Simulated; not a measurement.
**Structure relaxation, Pt**

The start is a generated cell, Pt placed in the AFLOW prototype A_hP4_194_f (as in C). Cell shape, volume and atoms are optimised at zero target pressure with PBEsol (plane waves to 420 eV, PAW, scalar-relativistic). The first steps use a coarse 11×11×6 k-mesh.

Initial structure:
```
Pt
1.0
    3.46781     0.00000     0.00000
   -1.73391     3.00321     0.00000
    0.00000     0.00000     5.78384
Pt
4
Cartesian
  0.00000   2.00214   0.34674
  1.73391   1.00107   3.23866
  1.73391   1.00107   5.43710
  0.00000   2.00214   2.54518
```

- Outcome: The space group stays P6₃/mmc (No. 194) (the run could not lower it), with 4 atoms in the primitive cell
- Energy released: 3.97 eV/atom
- Volume change: +3.7 %, from 15.06 to 15.62 Å³/atom
- Shortest distances (start → end): The closest pairs of elements (up to four, under 3.6 Å), start → end: Pt–Pt 2.12 → 2.58 Å
- Band gap at the end: zero (metallic)
- Optimiser moves: 36

The end point of the relaxation:

Space group P6₃/mmc (No. 194); a = 2.7083 Å, b = 2.7083 Å, c = 9.8335 Å, α = 90.00°, β = 90.00°, γ = 120.00°

| atom | site | symmetry | x | y | z |
|---|---|---|---|---|---|
| Pt | 4f | 3m. | 0.3333 | 0.6667 | 0.1187 |

Final values are on a 20×20×5 k-mesh of the relaxed cell. No spin polarisation in the result.

The run could not lose the symmetry of its start, so the end can be a saddle point.

The relaxed structure here is a generated cell of Pt: the first start was made by placing the elements on the sites of a structure type, and the end was not matched to a known phase here, so it may be hypothetical. Known forms of Pt include space group No. 225.
